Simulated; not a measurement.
AlN with indium replacing Al: gradients before and after relaxing the atoms

Start: a supercell of AlN (wurtzite type, P6_3mc) built from an entry of the Crystallography Open Database (COD) (the entry's cell lengths or inner coordinates differ somewhat from later room-temperature determinations), with all atoms left at the host's positions.

```
In Al N
1.0
     9.33900    0.00000    0.00000
    -3.11300    5.39187    0.00000
     0.00000    0.00000    9.96200
In Al N
1 23 24
Direct
  0.11111 0.33333 0.00000
  0.11111 0.33333 0.50000
  0.11111 0.83333 0.00000
  0.11111 0.83333 0.50000
  0.44444 0.33333 0.00000
  0.44444 0.33333 0.50000
  0.44444 0.83333 0.00000
  0.44444 0.83333 0.50000
  0.77778 0.33333 0.00000
  0.77778 0.33333 0.50000
  0.77778 0.83333 0.00000
  0.77778 0.83333 0.50000
  0.22222 0.16667 0.25000
  0.22222 0.16667 0.75000
  0.22222 0.66667 0.25000
  0.22222 0.66667 0.75000
  0.55556 0.16667 0.25000
  0.55556 0.16667 0.75000
  0.55556 0.66667 0.25000
  0.55556 0.66667 0.75000
  0.88889 0.16667 0.25000
  0.88889 0.16667 0.75000
  0.88889 0.66667 0.25000
  0.88889 0.66667 0.75000
  0.11111 0.33333 0.19000
  0.11111 0.33333 0.69000
  0.11111 0.83333 0.19000
  0.11111 0.83333 0.69000
  0.44444 0.33333 0.19000
  0.44444 0.33333 0.69000
  0.44444 0.83333 0.19000
  0.44444 0.83333 0.69000
  0.77778 0.33333 0.19000
  0.77778 0.33333 0.69000
  0.77778 0.83333 0.19000
  0.77778 0.83333 0.69000
  0.22222 0.16667 0.44000
  0.22222 0.16667 0.94000
  0.22222 0.66667 0.44000
  0.22222 0.66667 0.94000
  0.55556 0.16667 0.44000
  0.55556 0.16667 0.94000
  0.55556 0.66667 0.44000
  0.55556 0.66667 0.94000
  0.88889 0.16667 0.44000
  0.88889 0.16667 0.94000
  0.88889 0.66667 0.44000
  0.88889 0.66667 0.94000
```

Sites (sets of like atoms) are named by element and the number of their first atom in this list.

Level of theory: DFT, PBE, plane waves and PAW, scalar-relativistic, 420 eV cutoff, Γ-centred 3×4×2 k-points, Fermi–Dirac smearing 0.01 eV.

The largest force at the start is 6.1 eV/Å. Relaxing the ions at fixed cell moves them by 0.229 Å at most (atom 25, N) and 0.064 Å rms.

```tsv
site	atom	moved (Å)	first shell before	first shell after	V_zz before (10²¹ V/m²)	η before
In	1	0.014	4 N at 1.89 Å	4 N at 2.07–2.12 Å	1.05	0.15
Al3	3	0.020	4 N at 1.89 Å	4 N at 1.85–1.91 Å	0.28	0.36
Al13	13	0.056	4 N at 1.89 Å	4 N at 1.87–1.89 Å	0.28	0.57
Al14	14	0.055	4 N at 1.89 Å	4 N at 1.87–1.90 Å	0.20	0.11
Al15	15	0.056	4 N at 1.89 Å	4 N at 1.87–1.90 Å	0.28	0.56
Al21	21	0.059	4 N at 1.89 Å	4 N at 1.87–1.89 Å	0.29	0.47
Al22	22	0.062	4 N at 1.89 Å	4 N at 1.88–1.90 Å	0.21	0.08
N25	25	0.229	1 In at 1.89 Å, 3 Al at 1.89 Å	3 Al at 1.87 Å, 1 In at 2.12 Å	0.47	0.04
N28	28	0.025	4 Al at 1.89 Å	4 Al at 1.88 Å	-0.10	0.22
N38	38	0.172	3 Al at 1.89 Å, 1 In at 1.89 Å	3 Al at 1.85–1.87 Å, 1 In at 2.07 Å	0.59	0.09
N40	40	0.178	3 Al at 1.89 Å, 1 In at 1.89 Å	3 Al at 1.85–1.88 Å, 1 In at 2.08 Å	0.59	0.08
N44	44	0.033	4 Al at 1.89 Å	4 Al at 1.88–1.90 Å	0.11	0.24
N46	46	0.205	3 Al at 1.89 Å, 1 In at 1.89 Å	3 Al at 1.86–1.88 Å, 1 In at 2.09 Å	0.60	0.02
```

(1) What are V_zz and η after the relaxation?

Results:

(1) 

```json
{"site": "In", "atom": "1", "V_zz after": "3.76", "η after": "0.11", "change of V_zz": "+2.71"}
{"site": "Al3", "atom": "3", "V_zz after": "1.11", "η after": "0.85", "change of V_zz": "+0.83"}
{"site": "Al13", "atom": "13", "V_zz after": "-0.62", "η after": "0.47", "change of V_zz": "–"}
{"site": "Al14", "atom": "14", "V_zz after": "0.51", "η after": "0.73", "change of V_zz": "+0.31"}
{"site": "Al15", "atom": "15", "V_zz after": "-0.62", "η after": "0.52", "change of V_zz": "–"}
{"site": "Al21", "atom": "21", "V_zz after": "-0.58", "η after": "0.65", "change of V_zz": "–"}
{"site": "Al22", "atom": "22", "V_zz after": "0.64", "η after": "0.66", "change of V_zz": "+0.43"}
{"site": "N25", "atom": "25", "V_zz after": "1.92", "η after": "0.03", "change of V_zz": "+1.45"}
{"site": "N28", "atom": "28", "V_zz after": "-0.49", "η after": "0.42", "change of V_zz": "-0.39"}
{"site": "N38", "atom": "38", "V_zz after": "1.98", "η after": "0.27", "change of V_zz": "+1.39"}
{"site": "N40", "atom": "40", "V_zz after": "2.01", "η after": "0.21", "change of V_zz": "+1.42"}
{"site": "N44", "atom": "44", "V_zz after": "-0.49", "η after": "0.05", "change of V_zz": "–"}
{"site": "N46", "atom": "46", "V_zz after": "2.07", "η after": "0.07", "change of V_zz": "+1.47"}
```

The largest change of V_zz along a kept axis is on In, from 1.05 to 3.76. Small gradients that grow severalfold: N25 (0.47 to 1.92), Al3 (0.28 to 1.11). Where |V_zz| stays above 0.1 and the axes keep their order, η moves most on Al14, from 0.11 to 0.73. On N28, N48, N33 (not all in the table) V_xx and V_yy change places (or their axes turn by over 50°), so the two values of η hide a larger change. On Al21, Al15, Al13, N44, N27, N29, N31, N35 and 3 more sites (not all in the table) the largest principal value lies along another axis in the second run, so the two V_zz can't be compared directly. The table leaves out 35 of the 48 sites, with |V_zz| up to 0.91; their tensors move by 0.83 at most along any direction. The statements above cover all sites. The host's own positions weren't relaxed first, so part of the change far from the defect can be the host's relaxation.

The defect repeats with the cell of 48 atoms, so it feels its images: sites between two images don't show the values beside a lone defect, and zeros or small values of η there can come from the images' arrangement. Al and N carry a gradient in the pure host already, so the values there aren't the defect's effect alone. Without spin–orbit coupling (the program notes it for In) the gradients can shift by some per cent, and by up to a factor of two, as the program warns.
Before: The cell keeps the host's lattice, where the PBE pressure is 9 GPa. The neighbours have not yet relaxed around the defect (largest force 6.1 eV/Å), so the values at and beside it are those of a strained start, not of the defect in a real crystal.
After: The cell keeps the host's lattice, where the PBE pressure is 7 GPa.

Run times: of two timed runs behind this (inputs of 48 atoms), the shorter needed 3.1 min of wall time and the longer 9.2 min, on one thread of Arm Neoverse V1. Launch command: `dft run input.yaml --threads 1 --pin off --max-ram 3072MiB --backend cpu --events-out ev --progress --plain --runs-dir out`. The machines were shared with other jobs. The program was a development build.
